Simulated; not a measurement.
La:
```xyz
1
Lattice="3.5401 0.0000 0.0000 -1.7701 3.0658 0.0000 0.0000 0.0000 26.0000" Properties=species:S:1:pos:R:3 pbc="T T F"
La     0.0000     0.0000    13.0000
```
The run is spin-polarised; directions of the spins, atom by atom: ↑.
Free-standing layer in the xy plane with vacuum along z and no interaction between images.

Relaxed with r²SCAN+D4. Special points in fractions of this cell's reciprocal vectors: Γ (0.000, 0.000, 0.000); M (0.500, 0.000, 0.000); K (0.333, 0.333, 0.000).

Task: List the band energies nearest the Fermi level at these points for r²SCAN+D4 in a plane-wave PAW code.

Result: In eV from the Fermi level; about four levels below and three above (degenerate sets whole), none deeper than 8.9 eV; points with the same levels are listed once.

```tsv
k	below	above
Γ ↑	-2.92 -0.32 -0.01	1.19 1.59 1.61 1.61
M ↑	-1.90 -1.42	1.39 1.59 1.81
K ↑	-0.37 -0.37	0.84 0.84 1.63
Γ ↓	-1.83	0.47 1.39 1.49
M ↓	-1.31	0.21 1.84 1.85
K ↓	–	1.02 1.02 1.38 1.38
```

Space group P6/mmm (flat triangular-type). The layer was typed in or built on a layer type; whether it exists free-standing was not checked. It is flat by the symmetry kept. Symmetry was held in the r²SCAN+D4 relaxation; its stability against distortions is not shown here. Spin order of the final state: ferromagnetic, the only order run, not a proven ground state. Other orbital occupations within this spin state were not tried. The pairwise dispersion correction was not fitted to metals. Spin–orbit coupling is left out wherever it is not named.

Potentials: the later of the program's two PAW sets.
